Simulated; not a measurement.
Given:

Mo$_{2}$N:
```xyz
6
Lattice="-2.1269 2.1269 4.0126 2.1269 -2.1269 4.0126 2.1269 2.1269 -4.0126" Properties=species:S:1:pos:R:3 pbc="T T T"
Mo     0.0000     2.1269     3.9251
Mo     0.0000     0.0000     1.9188
Mo     0.0000     0.0000     6.1063
Mo     0.0000     2.1269     0.0875
N      2.1269     0.0000     2.0063
N      0.0000     0.0000     4.0126
```

This is the PBE-relaxed structure.

Task: All from plane-wave PAW PBE, unless another level is named. Estimate the electronic character.

Result: metallic (no gap).

Task: What about the density of states at the Fermi level?

Result: 0.81 states/eV per atom (mean over ±0.08 eV).

Task: Predict the formation energy from the elements (no fitted shifts).

Result: -0.26 eV/atom.

Space group I4_1/amd (anti-anatase). The workflow started from a Materials Project entry (that database holds measured and hypothetical structures alike); the Crystallography Open Database files this formula in space group No. 141, but the cells were not matched. Whether it is the stable phase at ambient conditions was not checked. The cell was relaxed with PBE under the symmetry of its start; whether a distortion lowers the energy is not shown. No spin polarisation was allowed. The references are the lowest solids computed at this level, not always the standard phases (solids in place of the gases). Spin–orbit coupling is left out wherever it is not named.

Potentials: the later of the program's two PAW sets.
